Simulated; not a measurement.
**Computed properties of CoBi₃**

CoBi3:
```
CELL_PARAMETERS angstrom
      8.95458     0.00000     0.00000
      0.00000     4.04336     0.00000
      0.00000     0.00000    11.86304
ATOMIC_POSITIONS crystal
  Co 0.08772 0.25000 0.47921
  Co 0.91228 0.75000 0.52079
  Co 0.41228 0.75000 0.97921
  Co 0.58772 0.25000 0.02079
  Bi 0.41073 0.25000 0.82984
  Bi 0.58927 0.75000 0.17016
  Bi 0.08927 0.75000 0.32984
  Bi 0.91073 0.25000 0.67016
  Bi 0.30166 0.25000 0.10120
  Bi 0.69834 0.75000 0.89880
  Bi 0.19834 0.75000 0.60120
  Bi 0.80166 0.25000 0.39880
  Bi 0.37017 0.25000 0.40943
  Bi 0.62983 0.75000 0.59057
  Bi 0.12983 0.75000 0.90943
  Bi 0.87017 0.25000 0.09057
```

Space group Pnma (No. 62); conventional cell a = 8.955 Å, b = 4.043 Å, c = 11.863 Å, α = β = γ = 90.00°.

Method: r²SCAN in a plane-wave PAW code. The cell and atoms are relaxed at this level. Other levels are named where they apply.

**Cell and energy**

```json
{
 "volume_per_atom": "26.85 Å³",
 "density": "10.61 g/cm³",
 "Formation energy from the elements (no fitted shifts)": "0.16 eV/atom"
}
```

**Electronic structure**

```json
{
  "electronic_character": "metallic (no gap)",
  "Density of states at the Fermi level": "0.58 states/eV per atom (mean over ±0.08 eV)",
  "Gap with spin–orbit coupling": "none (metallic)"
}
```

**Charges**

```json
{
  "bader_charges": "Co -0.28, Bi 0.00 to +0.15 e"
}
```

The workflow started from a Materials Project entry (that database holds measured and hypothetical structures alike); the Crystallography Open Database copy checked does not list it. Whether it is the stable phase at ambient conditions was not checked. The r²SCAN relaxation kept the symmetry of its start; whether a distortion lowers the energy is not shown. The run is not spin-polarised. Its formation energy is positive at this level, so the cell may be metastable or incomplete. Axis ratios of metals converge slowly with the k-mesh, so a and c are less sure than the volume. The references are the lowest solids computed at this level, not always the standard phases. Scalar-relativistic: spin–orbit coupling is off unless named, which matters more the heavier the elements.

Potentials: the later of the program's two PAW sets.
